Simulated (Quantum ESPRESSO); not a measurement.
Field gradients of Al₂O₃ from PBE PAW (JTH datasets; density from pw.x of a modified build of Quantum ESPRESSO, gradients reconstructed from it by a script), 22.5 Ha, k-mesh 6×6×6 through Γ:

```
CELL_PARAMETERS angstrom
      2.39880     1.38495     4.46271
     -2.39880     1.38495     4.46271
      0.00000    -2.76990     4.46271
ATOMIC_POSITIONS crystal
  Al 0.00000 0.00000 0.00000
  Al 0.50000 0.50000 0.50000
  Al 0.69320 0.69320 0.69320
  Al 0.30680 0.30680 0.30680
  O  0.39604 0.10797 0.72036
  O  0.60396 0.89203 0.27964
  O  0.72036 0.39604 0.10797
  O  0.27964 0.60396 0.89203
  O  0.10797 0.72036 0.39604
  O  0.89203 0.27964 0.60396
```
The geometry is a computed Materials Project entry, not a measured one. It is Al2O3 in R-3; whether this form has been observed was not checked. Stability against distortions was not tested. Forces on the atoms reach 0.24 eV/Å at this level.

Vzz is the sum of three terms, each taken along its main axis: the smooth valence density, the ions (nucleus and frozen core) with the augmentation charges of all other spheres, and the all-electron minus smooth density in the atom's own sphere. The split hangs on the datasets.  Cores are frozen. Against all-electron runs on small test molecules, this scheme's |Vzz| missed by −7 % on Al, −2 to +6 % on O.

```json
[
 {"site": "Al1 (atom 1)", "smooth valence density": "0.236", "ions and other spheres": "-0.235", "own sphere": "(withheld)", "Vzz (a.u.)": "(withheld)"},
 {"site": "Al2 (atom 2)", "smooth valence density": "-0.274", "ions and other spheres": "0.268", "own sphere": "(withheld)", "Vzz (a.u.)": "(withheld)"},
 {"site": "Al3 (atoms 3, 4)", "smooth valence density": "0.218", "ions and other spheres": "-0.192", "own sphere": "(withheld)", "Vzz (a.u.)": "(withheld)"},
 {"site": "O (atoms 5, 6, 7, 8, 9, 10)", "smooth valence density": "0.023", "ions and other spheres": "-0.091", "own sphere": "(withheld)", "Vzz (a.u.)": "(withheld)"}
]
```

Q: Some entries are withheld; supply them.

A: 
- Al1 (atom 1), own sphere: 0.085
- Al1 (atom 1), Vzz (a.u.): 0.086
- Al2 (atom 2), own sphere: -0.125
- Al2 (atom 2), Vzz (a.u.): -0.131
- Al3 (atoms 3, 4), own sphere: 0.182
- Al3 (atoms 3, 4), Vzz (a.u.): 0.208
- O (atoms 5, 6, 7, 8, 9, 10), own sphere: -0.221
- O (atoms 5, 6, 7, 8, 9, 10), Vzz (a.u.): -0.288
